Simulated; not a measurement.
Input:

Input:
```yaml
crystal:
  lattice:
    - [3.1100635271, 0.0, 0.0]
    - [-1.5550317635, 2.6933940218, 0.0]
    - [0.0, 0.0, 20.0607991787]
  atoms:
    - { symbol: Al, position: [0.3333333333, 0.6666666667, 0.0020654397] }
    - { symbol: N, position: [0.3333333333, 0.6666666667, 0.1001228147] }
    - { symbol: Al, position: [0.6666666667, 0.3333333333, 0.1244580688] }
    - { symbol: N, position: [0.6666666667, 0.3333333333, 0.2223112382] }
    - { symbol: Al, position: [0.3333333333, 0.6666666667, 0.2466434754] }
    - { symbol: N, position: [0.3333333333, 0.6666666667, 0.3445864837] }
    - { symbol: Al, position: [0.6666666667, 0.3333333333, 0.3689359991] }
    - { symbol: N, position: [0.6666666667, 0.3333333333, 0.4685379234] }
    - { symbol: Si, position: [0.3333333333, 0.6666666667, 0.4990644353] }
    - { symbol: C, position: [0.3333333333, 0.6666666667, 0.5904667533] }
    - { symbol: Si, position: [0.6666666667, 0.3333333333, 0.6242126956] }
    - { symbol: C, position: [0.6666666667, 0.3333333333, 0.7166702427] }
    - { symbol: Si, position: [0.3333333333, 0.6666666667, 0.7501975167] }
    - { symbol: C, position: [0.3333333333, 0.6666666667, 0.8426807339] }
    - { symbol: Si, position: [0.6666666667, 0.3333333333, 0.8767037358] }
    - { symbol: C, position: [0.6666666667, 0.3333333333, 0.9676544436] }
kpoints:
  mp_grid: { grid: [15, 15, 2] }
  band_path:
    path:
      - [[0.0, 0.0, 0.0], [0.5, 0.0, 0.0], [0.3333333333, 0.3333333333, 0.0], [0.0, 0.0, 0.0], [0.0, 0.0, 0.5], [0.5, 0.0, 0.5], [0.3333333333, 0.3333333333, 0.5], [0.0, 0.0, 0.5]]  # Γ-M-K-Γ-A-L-H-A
      - [[0.5, 0.0, 0.5], [0.5, 0.0, 0.0]]  # L-M
      - [[0.3333333333, 0.3333333333, 0.5], [0.3333333333, 0.3333333333, 0.0]]  # H-K
    npoints: 7
basis: { xc_grid: 2 }
hamiltonian:
  xc: pbesol
  pseudopotentials: { paw: { folder: ./paw }, kind: paw }
scf:
  n_extra_bands: 32
  convergence: { dr2_threshold: 0.0000000001 }
  occupations: { method: gaussian, width: 0.05 }
checkpoint: { write: metal.run }
output:
  forces: true
  stress: true
  eigenvalues: true
  cutoff_correction: 700 eV
  dos:
    e_range: [-15.0, 12.0]
    de: 0.05
    nscf_kmesh: { grid: [23, 23, 4] }
    projected: { site_lists: { cell: [Al, C, N, Si] } }
```

Output (shortened):

```
Pseudopotential: Al, paw, valence charge 3
Pseudopotential: N, paw, valence charge 5
Pseudopotential: Si, paw, valence charge 4
Pseudopotential: C, paw, valence charge 4
Functional definition: PBEsol
Crystal: 16 atoms, lattice volume = 168.042 Å³
Basis set: ecut = 420 eV, 3283 PW (Γ), exchange–correlation on 48×48×270 points (8 copies of the dense FFT grid, shifted against one another)
Bands: 64, of which v1, the nominal top of the filled ones, is band 32 counted from 1 (31 counted from 0)
Symmetry: 6 space group operations
Space group: P3m1 (ITA 156), of the structure as read, at distance tolerance 5.5e-5 Å
k-points: 54 of 450 (time reversal used)
SCF iter   1: F=—  HF=-7109.198090 eV  |F-HF|=—  |Δ(HF+E_count)|=         —  Δρ=1.31e-1  dr2=5.29e1  ethr=3.10e-3  ⟨swp⟩=6.0  Hψ=16858  notcnv=0  defer=190
preconditioner: auto → none
SCF iter   2: F=—  HF=-7097.167588 eV  |F-HF|=—  |Δ(HF+E_count)|=    1.20e1  Δρ=4.69e-2  dr2=1.33e1  ethr=3.10e-3  ⟨swp⟩=3.0  Hψ=6506  notcnv=0  defer=1342
SCF iter   3: F=—  HF=-7097.586441 eV  |F-HF|=—  |Δ(HF+E_count)|=   4.19e-1  Δρ=4.82e-2  dr2=8.64e1  ethr=3.10e-3  ⟨swp⟩=3.7  Hψ=5892  notcnv=0  defer=1428  recentre
SCF iter   4: F=—  HF=-7095.892405 eV  |F-HF|=—  |Δ(HF+E_count)|=    1.69e0  Δρ=2.07e-2  dr2=3.25e0  ethr=3.10e-3  ⟨swp⟩=2.2  Hψ=4429  notcnv=0  defer=1352
SCF iter   5: F=—  HF=-7095.683142 eV  |F-HF|=—  |Δ(HF+E_count)|=   2.09e-1  Δρ=5.28e-3  dr2=6.82e-1  ethr=3.10e-3  ⟨swp⟩=1.7  Hψ=4082  notcnv=0  defer=1344
SCF iter   6: F=—  HF=-7095.666542 eV  |F-HF|=—  |Δ(HF+E_count)|=   1.66e-2  Δρ=3.32e-3  dr2=4.75e-1  ethr=1.07e-3  ⟨swp⟩=1.0  Hψ=2215  notcnv=0  defer=1356
SCF iter   7: F=—  HF=-7095.657930 eV  |F-HF|=—  |Δ(HF+E_count)|=   8.61e-3  Δρ=1.42e-3  dr2=9.91e-2  ethr=7.43e-4  ⟨swp⟩=1.0  Hψ=2097  notcnv=0  defer=1357
SCF iter   8: F=—  HF=-7095.655789 eV  |F-HF|=—  |Δ(HF+E_count)|=   2.14e-3  Δρ=6.44e-4  dr2=1.83e-2  ethr=1.55e-4  ⟨swp⟩=1.0  Hψ=2097  notcnv=0  defer=1358
SCF iter  19: F=-7095.654729 eV  HF=-7095.654729 eV  |F-HF|=3.64e-12  |Δ(HF+E_count)|=  4.55e-11  Δρ=4.11e-8  dr2=5.94e-12  ethr=1.00e-12  ⟨swp⟩=15.1  Hψ=25435  notcnv=0
SCF 1 converged in 19 iterations: F = -7095.654729 eV  dr2 = 5.94e-12
NSCF: frozen V_eff on 66 k-points
NSCF: frozen V_eff on 212 k-points
SCF converged after 19 iterations
Free energy (F): -7095.654729 eV
Harris-Foulkes:  -7095.654729 eV  (|F-HF|=3.64e-12)
Internal energy: -7095.653604 eV  (E = F + TS)
E sigma→0 (E₀):  -7095.654166 eV
Entropy (-TS):   -0.001125 eV (-0.070 meV/atom)
Estimated correction to a cutoff of 700 eV: -0.022537 eV
Fermi energy:    10.297531 eV
--- Per-component energies (eV) ---
  E_band       = 159.165118
  E_kinetic    = 1150.819954
  E_local      = -1296.930077  (includes V_loc(G=0)·N_el)
  E_nonlocal   = 361.255402
  E_hartree    = 467.734689
  E_xc         = -809.371520
  E_vxc        = -857.665127  (∫ρ·V_xc dr)
  E_paw        = -4696.479554  (= ΣΔE_a)
  E_vpaw       = -133.788002  (= ΣTr[D̂ρ^β])
  E_aug_tail   = 0.003593  (compensation charges beyond the density's cutoff)
  E_ewald      = -2273.085688
  E_core_change = 0.399596  (= ΣΔE_core)
  E_smearing   = -0.001125  (= −TS)
  E_closure    =  0.000000  (closes the sum)
  Σ components = -7095.654729   (vs F -7095.654729, Δ=0.00e0)
  [band-id]    e_kinetic+e_local+e_nonlocal+2·e_hartree+e_vxc+e_vpaw+e_augmentation_tail = 159.165121   (vs E_band 159.165118, Δ=3.81e-6)
--- Forces (eV/Å), atoms counted from 1 ---
  atom   1  Al     0.00000000     0.00000000     0.00020210
  atom   2  N      0.00000000     0.00000000     0.00019008
  atom   3  Al     0.00000000     0.00000000    -0.00004673
  atom   4  N      0.00000000     0.00000000     0.00006229
  atom   5  Al     0.00000000     0.00000000    -0.00013484
  atom   6  N      0.00000000     0.00000000    -0.00008925
  atom   7  Al     0.00000000     0.00000000     0.00002732
  atom   8  N      0.00000000     0.00000000    -0.00010383
  atom   9  Si     0.00000000     0.00000000     0.00014151
  atom  10  C      0.00000000     0.00000000    -0.00006561
  atom  11  Si     0.00000000     0.00000000     0.00006907
  atom  12  C      0.00000000     0.00000000    -0.00018153
  atom  13  Si     0.00000000     0.00000000     0.00015662
  atom  14  C      0.00000000     0.00000000    -0.00000060
  atom  15  Si     0.00000000     0.00000000    -0.00015179
  atom  16  C      0.00000000     0.00000000    -0.00006221
  max |Σ_I F_I| component: 1.26e-5 eV/Å
--- Stress (GPa, compression-positive) ---
        0.001495       0.000000       0.000000
        0.000000       0.001495       0.000000
        0.000000       0.000000       0.003725
  P = ⅓ Tr σ = 0.0022 GPa (0.022 kbar)
--- Band table (eV; the first three rows and the last of 54) ---
  k-point 0: bands = ["-9.7121", "-7.8081", "-6.8708", "-6.3590", "-5.8280", "-5.1488", "-3.8808", "-1.7834", "-0.0044", "1.8137", "2.2697", "4.1772", "4.2253", "4.2253", "4.2695", "5.9614", "5.9614", "6.3538", "6.6726", "6.6726", "6.7830", "7.2845", …
  k-point 1: bands = ["-9.7121", "-7.8081", "-6.8697", "-6.3634", "-5.8204", "-5.1554", "-3.8763", "-1.7925", "0.0348", "1.5490", "2.9053", "3.2219", "4.2254", "4.2254", "5.3149", "5.5283", "5.9614", "5.9614", "6.6727", "6.6727", "7.2119", "7.2845", "7.2845", …
  k-point 2: bands = ["-9.6534", "-7.7540", "-6.8203", "-6.2884", "-5.7850", "-5.0788", "-3.8127", "-1.7226", "0.0578", "1.8511", "2.3144", "3.7800", "4.1559", "4.2216", "4.3773", "5.7370", "5.9116", "6.2518", "6.4395", "6.6298", "6.8145", "6.9544", "7.1776", …
  k-point 53: bands = ["-7.5093", "-5.9300", "-5.2583", "-4.5735", "-3.0829", "-2.0709", "-1.1962", "-0.3719", "-0.0119", "0.4291", "0.9698", "1.9930", "2.1003", "2.2905", "2.5605", "2.8565", "3.0026", "3.3753", "3.5131", "3.6117", "4.2427", "4.2741", …
```

Cost: around 5 core-minutes (rough) on shared cores.

The start of the workflow was typed in or built on a structure type; the Crystallography Open Database copy checked does not list it. Its standing as an ambient phase is unchecked. Symmetry was held in the PBEsol relaxation; of distortions, only those at the zone centre were tested.

Potentials: the earlier of the program's two PAW sets. The files were generated under PBE; for other functionals the program regenerates the frozen cores, and for LDA and PBEsol the local potential too.

The program is a plane-wave DFT code.
